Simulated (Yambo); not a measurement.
G0W0@PBEsol for a free-standing MoSe2 monolayer (symmetry P-6m2, slab cell 16.3 Å high) in Yambo (6×6×1 mesh, 7 Ry block, plasmon pole, screening fixed), without a terminator:

| bands N in G | gap K → K (eV) | shift of the valence edge (eV) |
|---|---|---|
| 50 | 2.467 | 0.615 |
| 77 | 2.441 | 0.353 |
| 114 | 2.410 | 0.157 |

Problem. Extrapolate both columns to infinite N with E(N) = E∞ + A/N, test the form, and compare with the terminator.

Solution. From two points, E∞ = (N2 E2 − N1 E1)/(N2 − N1). The two largest N give 2.35 eV for the gap and -0.25 eV for the shift; the two smallest give 2.39 eV and -0.13 eV. For the gap the slopes A are 3.7 and 7.4 eV: the form isn't reached, and its limit is uncertain. For the shift the slopes A are 37 and 46 eV: the form isn't reached, and its limit is uncertain. With the Bruneval-Gonze terminator and 114 bands the run gives 2.35 eV and -0.11 eV, 0.01 eV and 0.14 eV from the extrapolated values: the terminator too is an estimate of the remainder. Block, mesh and the bands in W are held fixed.

The standard potential for Se keeps a d shell in the valence without the s and p states of that shell. In tests on such compounds this moved G0W0 gaps by up to about 0.9 eV, so absolute quasiparticle energies here are unreliable; differences between settings are what counts.

Spin-orbit coupling is not included.

Geometry relaxed with PBEsol; primitive cell a = 3.2684 Å, b = 3.2684 Å, c = 16.3000 Å, α = 90.00°, β = 90.00°, γ = 120.00°.

A shift is the quasiparticle energy of the state minus its PBEsol energy.
